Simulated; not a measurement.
An unnamed-code run. Input:

Unnamed-code input:
```yaml
crystal:
  lattice:
    - [4.6868793859, 0.0, 0.0]
    - [-2.343439693, 4.0589566127, 0.0]
    - [0.0, 0.0, 7.2168665387]
  atoms:
    - { symbol: Gd, position: [0.0, 0.0, 0.5] }
    - { symbol: Gd, position: [0.0, 0.0, 0.0] }
    - { symbol: Zn, position: [0.3333333333, 0.6666666667, 0.75] }
    - { symbol: Zn, position: [0.6666666667, 0.3333333333, 0.25] }
    - { symbol: In, position: [0.3333333333, 0.6666666667, 0.25] }
    - { symbol: In, position: [0.6666666667, 0.3333333333, 0.75] }
kpoints:
  mp_grid: { grid: [10, 10, 6] }
hamiltonian:
  xc: r2scan
  pseudopotentials: { kind: paw }
magnetization: { spin_polarized: true }
scf:
  occupations: { method: gaussian, width: 0.1 }
relax:
  f_tol: 0.01
  max_steps: 60
  cell: { stress_tol: 0.008 }
output: { eigenvalues: true, populations: true }
```

Output (shortened):

```
Relaxation: its limit of steps is 60 (relax.max_steps)
Gd: projections on atomic orbitals take those of the free atom [Kr 4d10] 4f7 5s2 5p6 5d1 6s2, of charge +0.00 (hamiltonian.pseudopotentials.projection_atoms) …
Pseudopotentials: kind: paw
Pseudopotential: Gd, paw, valence charge 18
Pseudopotential: Zn, paw, valence charge 12
Pseudopotential: In, paw, valence charge 13
Functional definition: r2SCAN
Crystal: 6 atoms, lattice volume = 137.293 Å³
Basis set: ecut = 500 eV, 3537 PW (Γ), exchange–correlation on 144×144×216 points (64 copies of the dense FFT grid, shifted against one another)
Bands: 61, of which v1, the nominal top of the filled ones, is band 43 counted from 1 (42 counted from 0)
Symmetry: 24 space group operations
Space group: P63/mmc (ITA 194), of the structure as read, at distance tolerance 5.2e-5 Å
k-points: 56 of 600
PAW frozen core: Gd, regenerated for the run's functional
PAW frozen core: Zn, regenerated for the run's functional
PAW frozen core: In, regenerated for the run's functional
Initial density: superposition of atomic densities (chi_scale 0.1, normalization cell)
Initial wavefunctions: pseudopotential atomic-orbital guess
Eigensolver: davidson
Functional: x = r2scan, c = r2scan; τ floored in thin density (d = 2e-4 eV/Å³)
Mixer restart at iter 1: flushing history
all-band conjugate gradients solve this SCF's bands
spin=Collinear: Kerker preconditioning applied to the charge; magnetization (m = ρ↑ − ρ↓) channel mixes plain (no charge-response kernel on spin).
Mixer restart at iter 5: flushing history
SCF 1 converged in 16 iterations: F = -36570.619215 eV  dr2 = 9.90e-9
relax step   1: F+E_penalty+E_count = -36570.61921509 eV  Δ(F+E_penalty+E_count) = +0.000e0 eV  max|allowed force component| = 8.943e-17 eV/Å  Δτ_max = 0.0000 Å  P = +0.009 GPa  Ω = 137.293 Å³  (16 SCF iters, dr2 threshold 1.00e-7 eV, accepted)
density extrapolation: transplant  |δρ|_rms = 1.985e-1 e/Å³  SAD shift = 4.893e-3 e/Å³
Crystal: 6 atoms, lattice volume = 137.610 Å³
Initial density: handed on by an earlier stage of this run
This step starts from the density that it was given
Initial wavefunctions: those handed on with the density
spin=Collinear: Kerker preconditioning applied to the charge; magnetization (m = ρ↑ − ρ↓) channel mixes plain (no charge-response kernel on spin).
the search or the solves at the SCF's close seem to have found levels that the self-consistency loop had missed (the run counts 1) …
SCF 2 converged in 8 iterations: F = -36570.619940 eV  dr2 = 3.94e-8
relax step   2: F+E_penalty+E_count = -36570.61994043 eV  Δ(F+E_penalty+E_count) = -7.253e-4 eV  max|allowed force component| = 2.560e-16 eV/Å  Δτ_max = 0.0000 Å  P = -0.050 GPa  Ω = 137.610 Å³  energy of the carried Pulay correction = -7.566e-5 eV  (8 SCF …
density extrapolation: transplant  |δρ|_rms = 1.983e-1 e/Å³  SAD shift = 9.787e-4 e/Å³
Crystal: 6 atoms, lattice volume = 137.444 Å³
spin=Collinear: Kerker preconditioning applied to the charge; magnetization (m = ρ↑ − ρ↓) channel mixes plain (no charge-response kernel on spin).
SCF 3 converged in 7 iterations: F = -36570.620006 eV  dr2 = 2.83e-9
relax step   3: F+E_penalty+E_count = -36570.62000565 eV  Δ(F+E_penalty+E_count) = -6.521e-5 eV  max|allowed force component| = 6.785e-17 eV/Å  Δτ_max = 0.0000 Å  P = +0.024 GPa  Ω = 137.444 Å³  energy of the carried Pulay correction = -3.627e-5 eV  (7 SCF …
density extrapolation: transplant  |δρ|_rms = 1.984e-1 e/Å³  SAD shift = 2.356e-4 e/Å³
Crystal: 6 atoms, lattice volume = 137.490 Å³
spin=Collinear: Kerker preconditioning applied to the charge; magnetization (m = ρ↑ − ρ↓) channel mixes plain (no charge-response kernel on spin).
SCF 4 converged in 6 iterations: F = -36570.619999 eV  dr2 = 1.53e-9
relax step   4: F+E_penalty+E_count = -36570.61999853 eV  Δ(F+E_penalty+E_count) = +7.120e-6 eV  max|allowed force component| = 1.665e-16 eV/Å  Δτ_max = 0.0000 Å  P =  0.000 GPa  Ω = 137.490 Å³  energy of the carried Pulay correction = -4.704e-5 eV  (6 SCF …
Crystal: 6 atoms, lattice volume = 137.490 Å³
Initial wavefunctions: pseudopotential atomic-orbital guess (no wavefunctions were taken with the density)
spin=Collinear: Kerker preconditioning applied to the charge; magnetization (m = ρ↑ − ρ↓) channel mixes plain (no charge-response kernel on spin).
SCF 5 converged in 10 iterations: F = -36570.620045 eV  dr2 = 4.22e-13
relax step   5: F+E_penalty+E_count = -36570.62004527 eV  Δ(F+E_penalty+E_count) = -4.674e-5 eV  max|allowed force component| = 9.252e-17 eV/Å  Δτ_max = 0.0000 Å  P = +0.000 GPa  Ω = 137.490 Å³  stress off target by 1.52e-3 GPa  SCF on the basis re-selected …
the relaxation's final electronic state is not compared with the one that a single-point calculation of its input finds at the relaxed geometry …
SCF converged after 10 iterations
Stability not checked (another_mixer)
Magnetization: 15.1158 μB (50.5579 up, 35.4421 down)
Absolute magnetization: 15.4551 μB (∫|ρ↑−ρ↓|, with the PAW one-centre terms)
Spin contamination: 0.0822 ħ² per cell (⟨S²⟩ above its minimum at these occupations)
Per-site moments (μB) at R_I (Å): [(7.284268169902963, 1.34200006803145), (7.284268169902964, 1.34200006803145), (-0.01834066903106805, 1.1142619361563886), (-0.0183406690310673, 1.1142619361563886), (-0.015076678277722232, 1.1142619361563886), …
Free energy (F): -36570.620045 eV
Harris-Foulkes:  -36570.620045 eV  (|F-HF|=7.28e-12)
Internal energy: -36570.606942 eV  (E = F + TS)
E sigma→0 (E₀):  -36570.613494 eV
Entropy (-TS):   -0.013103 eV (-2.184 meV/atom)
Fermi energy:    12.205951 eV
--- Per-component energies (eV) ---
  E_band       = 20.230276
  E_kinetic    = 1556.579394
  E_local      = -9256.081483  (includes V_loc(G=0)·N_el)
  E_nonlocal   = 2524.891988
  E_hartree    = 3826.273425
  E_xc         = -1105.997280
  E_vxc        = -894.859777  (∫ρ·V_xc dr)
  E_paw        = -24991.889712  (= ΣΔE_a)
  E_vpaw       = -1615.381766  (= ΣTr[D̂ρ^β])
  E_aug_tail   = -0.000075  (compensation charges beyond the density's cutoff)
  E_vtau       = 52.535194  (kinetic-family band-sum trace: ∫τ·v_τ [+ j·A + Jᵃ·Aᵃ] dr)
  E_ewald      = -9126.627703
  E_core_change = 2.244505  (= ΣΔE_core)
  E_smearing   = -0.013103  (= −TS)
  E_closure    = 0.000000  (closes the sum)
  Σ components = -36570.620045   (vs F -36570.620045, Δ=0.00e0)
--- Forces (eV/Å), atoms counted from 1 ---
  atom   1  Gd     0.00000000     0.00000000     0.00000000
  atom   2  Gd     0.00000000     0.00000000     0.00000000
  atom   3  Zn     0.00000000     0.00000000     0.00000000
  atom   4  Zn     0.00000000     0.00000000     0.00000000
  atom   5  In     0.00000000     0.00000000     0.00000000
  atom   6  In     0.00000000     0.00000000     0.00000000
  max |Σ_I F_I| component: 0.0 eV/Å
--- Stress (GPa, compression-positive) ---
       -0.000564       0.000000       0.000000
        0.000000      -0.000564       0.000000
        0.000000       0.000000       0.001524
  P = ⅓ Tr σ = 0.0001 GPa (0.001 kbar)
  The stress holds the Pulay correction. Without it, at fixed plane waves, as pw.x and ABINIT print it: P = -0.0379 GPa
  The stress includes an estimate of the error left by incomplete SCF convergence (largest component  0.0000 GPa …
--- Band table (eV; the first three rows and the last of 112) ---
  k-point 0 ↑: bands = ["-35.0191", "-34.9972", "-11.9906", "-11.7674", "-11.7674", "-11.7230", "-11.7230", "-11.5878", "-2.6308", "-2.6308", "-2.6130", "-2.6130", "-2.6080", "-2.6060", "-2.6060", "-2.6040", "-2.5644", "-2.5644", "3.1630", "4.4453", "4.6393", …
  k-point 1 ↑: bands = ["-35.0176", "-34.9986", "-11.9647", "-11.7644", "-11.7644", "-11.7260", "-11.7260", "-11.6159", "-2.6291", "-2.6291", "-2.6099", "-2.6099", "-2.6075", "-2.6075", "-2.6075", "-2.6041", "-2.5677", "-2.5677", "3.2574", "4.4135", "4.6425", …
  k-point 2 ↑: bands = ["-35.0136", "-35.0027", "-11.8931", "-11.7563", "-11.7563", "-11.7341", "-11.7341", "-11.6919", "-2.6245", "-2.6245", "-2.6122", "-2.6122", "-2.6063", "-2.6043", "-2.6009", "-2.6009", "-2.5767", "-2.5767", "3.5267", "4.2638", "4.6511", …
  k-point 55 ↓: bands = ["-31.2241", "-31.2241", "-9.0799", "-9.0799", "-9.0653", "-9.0653", "-8.9883", "-8.9883", "-2.6331", "-2.6331", "-2.6159", "-2.6159", "-2.5910", "-2.5910", "-2.5878", "-2.5878", "-2.5645", "-2.5645", "4.5334", "4.5334", "4.7550", …
  band table: 61 of 61 bands, residual norms ≤ 1.0e-3 eV
--- Relaxed structure (4 steps of the walk, 4 accepted, 1 SCFs on fresh bases) ---
  F+E_penalty+E_count = -36570.62004527 eV   max|allowed force component| = 9.252e-17 eV/Å   (the final SCF, on the basis selected at the relaxed cell)
to start a new deck from the relaxed geometry:
  cell:  # Å, volume = 137.4896 Å³
    - [4.678686754819234, 2.881706946106303e-11, 0.0]
    - [-2.3393433774345733, 4.0518615860088225, 0.0]
    - [0.0, 0.0, 7.252558832280983]
  atoms:
    - { symbol: Gd, position: [0.0, 0.0, 0.5] }
    - { symbol: Gd, position: [0.0, 0.0, 0.0] }
    - { symbol: Zn, position: [0.33333333333333337, 0.6666666666666667, 0.75] }
    - { symbol: Zn, position: [0.6666666666666667, 0.3333333333333333, 0.25] }
    - { symbol: In, position: [0.33333333333333337, 0.6666666666666667, 0.25] }
    - { symbol: In, position: [0.6666666666666667, 0.3333333333333333, 0.75] }
--- Löwdin populations: 6 sites ---
  site symbol       q [e]    m [muB]
     0     Gd     17.8745     7.6166
     1     Gd     17.8745     7.6166
     2     Zn     10.7371    -0.0222
     3     Zn     10.7371    -0.0222
     4     In     14.1490    -0.0466
     5     In     14.1490    -0.0466
  spilling = 0.005568 (of n_electrons = 86.000000)
```

Cost: very roughly 6 core-minutes on shared cores.

Space group P6_3/mmc. The workflow started from a Materials Project entry (that database holds measured and hypothetical structures alike); the Crystallography Open Database copy checked does not list it. With Zn and In taken as one species the cell has the higher symmetry P6/mmm, so it may be an ordered model of a mixed-site phase. Its standing as an ambient phase is unchecked. Symmetry was held in the r²SCAN relaxation; whether a distortion lowers the energy is not shown. The run shown started spin-polarised, from site moments left out of the input above, and ended ferromagnetic; the last run of the workflow is ferromagnetic, chosen from 4 collinear starts compared on coarse meshes (ties went to the first, and starts can fall back to one state), not a proven ground state. Caveat: open 4f shells can settle in a state that is not the lowest. No Hubbard U is applied. Scalar-relativistic: spin–orbit coupling is off unless named, which matters more the heavier the elements.

Potentials: the later of the program's two PAW sets.

The unnamed code is a plane-wave DFT program.
